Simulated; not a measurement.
CoPtRh in space group P3m1 (No. 156; Co on 1a, Pt on 1b, Rh on 1c), r²SCAN (plane waves, PAW), all energies at zero smearing, with the estimated change up to a 700 eV cutoff added, with one set of potentials and settings (totals compare only within such a set). Cell of 3 atoms (1 Co, 1 Pt, 1 Rh): -24083.719 eV.

```
element                             reference phase  E (eV/atom)
-------  ------------------------------------------  -----------
Co       Fm-3m, 1 atoms in the cell, spin-polarised   -5131.5584
Pt                       Fm-3m, 1 atoms in the cell  -12536.7848
Rh                       Fm-3m, 1 atoms in the cell   -6415.2735
```

Formation energy per atom, worked out: (-24083.719 − 1×(-5131.5584) − 1×(-12536.7848) − 1×(-6415.2735))/3 = -0.034 eV/atom (-3 kJ per mol of atoms), at 0 K, without zero-point energy or fitted corrections.

The start of the workflow was typed in or built on a structure type; neither database checked (COD, Materials Project) lists it. Whether it is the stable phase at ambient conditions was not checked. Symmetry was held in the r²SCAN relaxation; its stability against distortions is not shown here. Spin order of the final state: ferromagnetic, chosen from 3 collinear starts compared on coarse meshes (ties went to the first, and starts can fall back to one state), not a proven ground state. Other orbital occupations within this spin state were not tried. The references are the lowest solids computed at this level, not always the standard phases. Scalar-relativistic: spin–orbit coupling is off unless named, which matters more the heavier the elements.

Potentials: the later of the program's two PAW sets.
